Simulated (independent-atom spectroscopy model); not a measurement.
## FeAs₂: microprobe k-ratios

Material: FeAs₂, density 7.473 g/cm³ (from a cell in the Crystallography Open Database). k-ratios are calculated against notional pure-element standards by Monte Carlo with 8000 tracks; absorption is included, secondary fluorescence is not, and H to Be give no line.

Input settings:

```yaml
task: "epma"
elements: ["Fe", "As"]
counts: [1, 2]
density: 7.473   # g/cm^3
beam_energy: 25.0   # keV
take_off_angle: 40   # deg
```

Beam 25 keV at normal incidence, take-off angle 40°.

```
 line  mass share (%)  k-ratio  k / mass fraction  escaping fraction  mean depth (nm)
Fe Kα            27.2    0.277               1.02               0.94              480
As Lα            72.8    0.461               0.63               0.33              580
```

Run: 1.0 s of CPU time on 1 thread of Intel(R) Xeon(R) Processor @ 2.60GHz (shared host), peak memory 0.87 GiB. The time includes the standards where they had not yet been cached.
